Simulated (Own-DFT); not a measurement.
# One trend across several semiconductors

Calculated, not measured: single-point runs of Own-DFT, a retired in-house plane-wave DFT program that no person has reviewed, on unrelaxed cells, without spin or spin-orbit coupling.

Caveats (not all hold for every row): forces on such cells moved up to 12 meV/angstrom on a denser k mesh; k mesh not checked against a denser one; forces on such cells passed a denser k mesh, each cell not checked; stress not checked against mesh or cutoff.

All runs are PBE with PseudoDojo norm-conserving files; cutoff and k mesh are each material's own. Every cell starts from measured lattice constants and was given uniform random strains and small random moves of its atoms. Each triple is the change of volume in per cent, the rms move u in Å and the pressure in GPa.

- 4H SiC (C36Si36), 10.36 Å³/atom unstrained: (-2.36, 0.052, 11.58); (-1.40, 0.052, 9.34); (-0.23, 0.049, 5.85); (0.02, 0.046, 5.58); (0.55, 0.054, 4.56); (2.49, 0.052, 0.03); (3.03, 0.048, -1.45)
- wurtzite AlN (Al64N64), 10.45 Å³/atom unstrained: (-3.69, 0.048, 14.01); (-1.41, 0.052, 8.40); (0.12, 0.050, 5.60); (1.18, 0.052, 3.96); (1.33, 0.049, 2.92); (3.08, 0.048, -0.52); (3.37, 0.050, -0.74)
- wurtzite GaN (Ga48N48), 11.42 Å³/atom unstrained: (-2.39, 0.053, 13.22); (-2.21, 0.048, 11.83); (0.97, 0.050, 6.42); (1.62, 0.050, 4.68); (1.71, 0.055, 4.63); (1.82, 0.047, 4.05); (2.26, 0.049, 3.43)
- diamond silicon (Si64), 20.02 Å³/atom unstrained: (-1.65, 0.052, 4.29); (-0.97, 0.051, 3.70); (0.23, 0.051, 2.61); (0.99, 0.053, 1.65); (1.02, 0.047, 1.62); (1.55, 0.051, 1.43); (2.98, 0.050, -0.15)
- zincblende GaP (Ga32P32), 20.24 Å³/atom unstrained: withheld
- grey tin (Sn64), 34.15 Å³/atom unstrained: (-1.68, 0.051, 4.66); (-1.65, 0.045, 4.51); (-1.39, 0.047, 4.46); (-0.80, 0.049, 4.15); (-0.29, 0.050, 3.84); (0.51, 0.045, 3.43); (1.52, 0.049, 2.88)

## Worked fit

Fit a line to each set against the fractional change of volume; B is minus its slope, and u is nearly the same within a set. To take it to zero pressure, assume that B rises by 4 GPa for each GPa: B0 = B - 4 x (mean pressure). The bond length of an ideal tetrahedral crystal with the unstrained volume v is d = (√3/4)(8 v)^(1/3). Cohen's empirical rule reads B0 = (1971 - 220 L) d^(-3.5) GPa, with L = 0 for group IV crystals and SiC and 1 for III-V compounds.

```
material,L,d (Å),B (GPa),mean P (GPa),B0 (GPa),rule (GPa)
4H SiC (C36Si36),0,1.888,239 ± 6,5.1,219 ± 6,213
wurtzite AlN (Al64N64),1,1.893,207 ± 6,4.8,188 ± 6,188
wurtzite GaN (Ga48N48),1,1.950,200 ± 8,6.9,172 ± 8,169
diamond silicon (Si64),0,2.352,96 ± 3,2.2,87 ± 3,99
zincblende GaP (Ga32P32),1,2.360,?,?,?,87
grey tin (Sn64),0,2.810,54 ± 1,4.0,38 ± 1,53
```

A line through ln[B0/(1971 - 220 L)] against ln d has a slope of -4.4 ± 0.1 and a scatter of 3 %. Against the rule, B0 stands at 103 % for 4H SiC, 100 % for wurtzite AlN, 102 % for wurtzite GaN, 88 % for diamond silicon, 71 % for grey tin. PBE tends to make silicon and heavier crystals too soft, and the rule itself is only a guide.

## Withheld run

Asked: what B0 does the fitted trend give for zincblende GaP (Ga32P32)?

Estimate: 74 GPa. Its own runs give B = 87 ± 5 GPa at a mean pressure of 3.3 GPa, so B0 = 74 GPa.
